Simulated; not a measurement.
TiC$_{2}$ (P6/mmm), relaxed with PBE (plane waves, PAW): a = 2.670 Å, b = 2.670 Å, c = 3.863 Å, α = 90.00°, β = 90.00°, γ = 120.00°.

- ΔH_f (eV/atom): 0.57

**Question.** The same phase is relaxed and computed with r²SCAN in the same code. What are the cell and these values now?

**Answer.** a = 2.6593 Å, b = 2.6593 Å, c = 3.8588 Å, α = 90.00°, β = 90.00°, γ = 120.00°.

- ΔH_f (eV/atom) = 0.53

Typed or built starts, not in the databases checked: TiC2, P6/mmm (Ti on 1a, C on 2d). All cells were relaxed under the symmetry of their starts (and spin orders); stability against distortions was not tested throughout. Named crystals with no word on spin ran without spin polarisation.

Potentials: the earlier of the program's two PAW sets. The files were generated under PBE; for other functionals the program regenerates the frozen cores, and for LDA and PBEsol the local potential too.

The program is a plane-wave DFT code.

Formation energies count from the lowest solids of the elements computed at the same level, not from gases.
